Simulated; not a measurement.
Input file for the unnamed code:

Unnamed-code input:
```yaml
crystal:
  lattice:
    - [0.0, 2.4976180035, 2.4976180035]
    - [2.4976180035, 0.0, 2.4976180035]
    - [2.4976180035, 2.4976180035, 0.0]
  atoms:
    - { symbol: Hf, position: [0.0, 0.0, 0.0] }
    - { symbol: C, position: [0.75, 0.75, 0.75] }
kpoints:
  mp_grid: { grid: [10, 10, 10] }
basis: { xc_grid: 2 }
hamiltonian:
  xc: pbesol
  pseudopotentials: { kind: paw }
scf:
  occupations: { method: gaussian, width: 0.01 }
relax:
  f_tol: 0.002
  max_steps: 60
  cell: { stress_tol: 0.015 }
output: { eigenvalues: true }
```

Output (shortened):

```
Relaxation: its limit of steps is 60 (relax.max_steps)
Pseudopotentials: kind: paw
Pseudopotential: Hf, paw, valence charge 26
Pseudopotential: C, paw, valence charge 4
Functional definition: PBEsol
Crystal: 2 atoms, lattice volume = 31.161 Å³
Basis set: ecut = 420 eV, 609 PW (Γ), exchange–correlation on 48×48×48 points (8 copies of the dense FFT grid, shifted against one another)
Bands: 19, of which v1, the nominal top of the filled ones, is band 15 counted from 1 (14 counted from 0)
Symmetry: 24 space group operations
Space group: F-43m (ITA 216), of the structure as read, at distance tolerance 3.1e-5 Å
k-points: 47 of 1000 (time reversal used)
PAW frozen core: Hf, regenerated for the run's functional, and the local potential with it
PAW frozen core: C, regenerated for the run's functional, and the local potential with it
Initial wavefunctions: pseudopotential atomic-orbital guess
Eigensolver: davidson
Functional: x = pbesol(κ = 0.804, μ = 0.12345679012345678), c = pbesol(β = 0.046)
all-band conjugate gradients solve this SCF's bands
SCF 1 converged in 6 iterations: F = -15845.243910 eV  dr2 = 4.54e-9
relax step   1: F+E_penalty+E_count = -15845.24391040 eV  Δ(F+E_penalty+E_count) = +0.000e0 eV  max|allowed force component| = 5.366e-16 eV/Å  Δτ_max = 0.0000 Å  P = +0.050 GPa  Ω = 31.161 Å³  (6 SCF iters, dr2 threshold 1.00e-7 eV, accepted)
density extrapolation: transplant  |δρ|_rms = 5.076e-2 e/Å³  SAD shift = 7.741e-4 e/Å³
Crystal: 2 atoms, lattice volume = 31.173 Å³
Initial density: handed on by an earlier stage of this run
Initial wavefunctions: those handed on with the density
SCF 2 converged in 6 iterations: F = -15845.243894 eV  dr2 = 2.32e-13
relax step   2: F+E_penalty+E_count = -15845.24389435 eV  Δ(F+E_penalty+E_count) = +1.605e-5 eV  max|allowed force component| = 3.654e-16 eV/Å  Δτ_max = 0.0000 Å  P = -0.015 GPa  Ω = 31.173 Å³  energy of the carried Pulay correction = -1.743e-5 eV  (6 SCF …
Crystal: 2 atoms, lattice volume = 31.173 Å³
Initial wavefunctions: pseudopotential atomic-orbital guess (no wavefunctions were taken with the density)
SCF 3 converged in 9 iterations: F = -15845.243931 eV  dr2 = 3.56e-15
relax step   3: F+E_penalty+E_count = -15845.24393099 eV  Δ(F+E_penalty+E_count) = -3.664e-5 eV  max|allowed force component| = 3.238e-16 eV/Å  Δτ_max = 0.0000 Å  P = -0.014 GPa  Ω = 31.173 Å³  stress off target by 1.42e-2 GPa  SCF on the basis re-selected at …
SCF converged after 9 iterations
Stability not checked: this state was not tested for a lower state beside it, because too few of the mixer's solves of this state at the end of the SCF gave a …
Free energy (F): -15845.243931 eV
Harris-Foulkes:  -15845.243931 eV  (|F-HF|=0.00e0)
Internal energy: -15845.243931 eV  (E = F + TS)
E sigma→0 (E₀):  -15845.243931 eV
Fermi energy:    15.236839 eV
--- Per-component energies (eV) ---
  E_band       = -28.419431
  E_kinetic    = 512.355494
  E_local      = -5757.880549  (includes V_loc(G=0)·N_el)
  E_nonlocal   = -1210.485834
  E_hartree    = 2670.681146
  E_xc         = -345.486746
  E_vxc        = -325.365269  (∫ρ·V_xc dr)
  E_paw        = -6902.947026  (= ΣΔE_a)
  E_vpaw       = 1411.594424  (= ΣTr[D̂ρ^β])
  E_aug_tail   = 0.000006  (compensation charges beyond the density's cutoff)
  E_ewald      = -4812.752614
  E_core_change = 1.272192  (= ΣΔE_core)
  E_smearing   =  0.000000  (= −TS)
  E_closure    = 0.000000  (closes the sum)
  Σ components = -15845.243931   (vs F -15845.243931, Δ=0.00e0)
--- Forces (eV/Å), atoms counted from 1 ---
  atom   1  Hf     0.00000000     0.00000000     0.00000000
  atom   2  C      0.00000000     0.00000000     0.00000000
  max |Σ_I F_I| component: 2.78e-16 eV/Å
--- Stress (GPa, compression-positive) ---
       -0.014193       0.000000       0.000000
        0.000000      -0.014193       0.000000
        0.000000       0.000000      -0.014193
  P = ⅓ Tr σ = -0.0142 GPa (-0.142 kbar)
  The stress holds the Pulay correction. Without it, at fixed plane waves, as pw.x and ABINIT print it: P = -0.2398 GPa
  The stress includes an estimate of the error left by incomplete SCF convergence (largest component 0.0000 GPa).
--- Band table (eV; the first three rows and the last of 47) ---
  k-point 0: bands = ["-45.7906", "-14.3949", "-14.3949", "-14.3949", "3.8060", "4.2441", "4.2441", "4.2441", "4.2966", "4.2966", "4.2966", "4.8210", "12.7610", "12.7610", "12.7610", "18.5001", "18.7285", "18.7285", "24.3989"]
  k-point 1: bands = ["-45.7892", "-14.4305", "-14.3999", "-14.3999", "3.8760", "4.2443", "4.2460", "4.2460", "4.2932", "4.2932", "4.2967", "4.9220", "12.5287", "12.8473", "12.8473", "18.5874", "18.5874", "18.9837", "24.1081"]
  k-point 2: bands = ["-45.7853", "-14.5222", "-14.4130", "-14.4130", "4.0090", "4.2460", "4.2506", "4.2506", "4.2851", "4.2851", "4.2970", "5.2394", "12.1059", "13.0529", "13.0529", "18.3989", "18.3989", "19.9636", "23.6597"]
  k-point 46: bands = ["-45.7700", "-14.6784", "-14.5922", "-14.5293", "4.2225", "4.2507", "4.2589", "4.2676", "4.2693", "4.2703", "4.2791", "6.8265", "11.8949", "13.4356", "15.1318", "15.3419", "18.7268", "20.2684", "21.6031"]
  band table: 19 of 19 bands, residual norms ≤ 1.0e-3 eV
--- Relaxed structure (2 steps of the walk, 2 accepted, 1 SCFs on fresh bases) ---
  F+E_penalty+E_count = -15845.24393099 eV   max|allowed force component| = 3.238e-16 eV/Å   (the final SCF, on the basis selected at the relaxed cell)
to start a new deck from the relaxed geometry:
  cell:  # Å, volume = 31.1731 Å³
    - [0.0, 2.49794723174652, 2.49794723174652]
    - [2.49794723174652, 0.0, 2.49794723174652]
    - [2.49794723174652, 2.49794723174652, 0.0]
  atoms:
    - { symbol: Hf, position: [0.0, 0.0, 0.0] }
    - { symbol: C, position: [0.7500000000000001, 0.7500000000000001, 0.7500000000000001] }
```

Cost: about 15 core-seconds (a rough figure) on shared cores.

The start of the workflow was typed in or built on a structure type; neither database checked (COD, Materials Project) lists it. It is not the phase usual at ambient conditions (space group No. 225). Symmetry was held in the PBEsol relaxation; its stability against distortions is not shown here. No spin polarisation was allowed. Scalar-relativistic: spin–orbit coupling is off unless named, which matters more the heavier the elements.

Potentials: the later of the program's two PAW sets.

The unnamed code is a plane-wave DFT program.
